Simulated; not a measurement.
Simulated powder pattern, Cu Kα, λ = 1.54184 Å (kinematic, ideal powder, no thermal factors, no anomalous dispersion; the 30 strongest lines at most, above 1 %, up to 2θ = 90°):

| 2θ (°) | d (Å) | I/Imax (%) |
|---|---|---|
| 37.73 | 2.384 | 57 |
| 38.09 | 2.363 | 19 |
| 43.95 | 2.060 | 100 |
| 63.65 | 1.462 | 29 |
| 64.15 | 1.452 | 28 |
| 76.42 | 1.246 | 7.2 |
| 76.65 | 1.243 | 14 |
| 77.10 | 1.237 | 7.0 |
| 80.57 | 1.192 | 13 |
| 81.47 | 1.181 | 4.3 |

The pattern belongs to a structure relaxed with the unnamed program at the PBEsol level (PAW).

Problem. Which of these materials gives this?
A) NiO, nearly rock salt
B) Lu, hcp (Mg type)
C) SrZrO3, R3c (Sr on 6a, Zr on 6a, O on 18b)
D) Al, fcc (Cu type)

Solution. A, NiO, nearly rock salt

Problem. The cell is rhombohedral. Give the lattice parameters on hexagonal axes, for the chemical cell (without the doubling by the spin order).

Solution. a = 2.924 Å, c = 7.088 Å.

Space group R-3m (nearly rock salt). The cell lies within 0.08 Å of space group Fm-3m (rock salt), so the lower symmetry may be a remainder of the relaxation or due to the spin order. The PBEsol relaxation kept the symmetry of its start, as lowered by the spin order. The final state is antiferromagnetic, chosen from 5 collinear starts compared on coarse meshes (ties went to the first, and starts can fall back to one state), not a proven ground state. Textbook magnetic order: antiferromagnetic. No Hubbard U is applied.

Potentials: the earlier of the program's two PAW sets. The files were generated under PBE; for other functionals the program regenerates the frozen cores, and for LDA and PBEsol the local potential too.
